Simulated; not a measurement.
RbCl (CsCl type, Pm-3m), PBE in a plane-wave PAW code. The conduction-band minimum lies at Γ, with 1 equivalent valley. Second derivatives d²E/dk² of the lowest band at one valley (eV·Å²), along Cartesian directions:

```csv
direction,d²E/dk²
[100],20.11
[010],20.11
[001],20.11
[110],20.11
[101],20.11
[011],20.11
```

**Question.** Find the principal effective masses, the density-of-states mass and the conductivity mass.

**Answer.** Off-diagonal terms follow from H_xy = H[110] − (H_xx + H_yy)/2, and m*/mₑ = 7.620 eV·Å² over each eigenvalue: 0.38, 0.38, 0.38. One valley's DOS mass (m₁m₂m₃)^(1/3) = 0.38, conductivity mass 3/(Σ 1/mᵢ) = 0.38 mₑ.

**Question.** What effective density of states Nc follows at 300 K for parabolic valleys?

**Answer.** Nc = 2.509e19 × 1 × (0.38)^(3/2) ≈ 5.9e18 cm⁻³.

The workflow started from a Materials Project entry (that database holds measured and hypothetical structures alike); the Crystallography Open Database files this formula in space group No. 221, but the cells were not matched. It is not the phase usual at ambient conditions (space group No. 225). Symmetry was held in the PBE relaxation; its stability against distortions is not shown here. Spin–orbit coupling is left out wherever it is not named.

Potentials: the later of the program's two PAW sets.

Edges and masses are those of Kohn–Sham bands, whose gap is no quasiparticle gap.
